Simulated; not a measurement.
Input:

Relaxed WSi₂ (MoSi2 type, space group I4/mmm):

```
WSi2
1.0
   -1.61458     1.61458     3.93362
    1.61458    -1.61458     3.93362
    1.61458     1.61458    -3.93362
W Si
1 2
Cartesian
  0.00000   0.00000   0.00000
  0.00000   0.00000   2.63222
  0.00000   0.00000   5.23502
```

Scan: atom 1 (W, nearest neighbour Si at 2.628 Å; its periodic images, 3.2 Å or more away, move with it) is displaced along Cartesian [110], direction (0.707, 0.707, 0.000) in Cartesian axes, by s. The other atoms stay.

All values below come from PBE (plane waves to 420 eV, PAW, scalar-relativistic). k mesh 16×16×16 (Γ-centred), Fermi-Dirac smearing 0.05 eV. Energies are smeared free energies. Left out: 2 of 11 points, with atoms too close for the PAW data. With partly filled bands, energies and forces of such displacements shift with the k mesh and the smearing. Spin-orbit coupling is left out, though W is heavy. WSi2 is run without spin polarisation. WSi2 was relaxed with its symmetry unable to fall. ΔE is measured from the undisplaced structure.

The scan covers s from -0.632 to 0.632 Å in 9 points.

Problem. Is this a single well or a double well?

Solution. A single well with its minimum at or next to zero displacement.

Problem. Is the energy the same for equal positive and negative displacements?

Solution. Even: the same for both signs. With its periodic images moving along, the atom's site symmetry in this cell is 4/mmm.

Problem. What force acts on the atom along the line at s = -0.632 Å?

Solution. 12.7 eV/Å.

Problem. What is the energy change at s = 0.632 Å?

Solution. 3069 meV/cell.

Problem. What is the force constant k = d²E/ds² of this move at s = 0?

Solution. 10.1 eV/Å².

(For displaced atoms, the force is minus the slope of the energy, and its curvature is a force constant, which sets phonon frequencies.)
